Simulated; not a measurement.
AlN in space group Pm-3n (No. 223; Al on 6d, N on 6c) at seven volumes, the unnamed program at the PBE level (PAW), scaled uniformly. One row is withheld.

```csv
V (Å³/atom),P (GPa),gap on the k-mesh (eV)
11.754,17.66,2.83
12.141,10.88,2.77
12.529,5.04,2.71
12.916,0.00,2.64
13.304,-4.36,2.56
13.691,?,?
14.079,-11.35,2.40
```

### Question
Fit the shown pressures and predict the withheld one.

### Answer
P = (3/2)B₀(x^(7/2) − x^(5/2))[1 + (3/4)(B′ − 4)(x − 1)] with x = (V₀/V)^(2/3). Least squares on the six rows gives V₀ = 12.916 Å³/atom, B₀ = 156 GPa, B′ = 3.91. At V = 13.691, x = 0.9619 and P = -8.11 GPa. The run itself gave -8.11 GPa.

### Question
Do the same for the gap.

### Answer
A parabola in y = ln(V/V₀) gives E_g = 2.64 + (-2.4)y + (-4)y² eV; at y = 0.0583 that is 2.48 eV. The run gave 2.48 eV.

The start of the workflow was typed in or built on a structure type; neither database checked (COD, Materials Project) lists it. It is not the phase usual at ambient conditions (wurtzite, space group No. 186). Symmetry was held in the PBE relaxation; its stability against distortions is not shown here.

Potentials: the earlier of the program's two PAW sets.
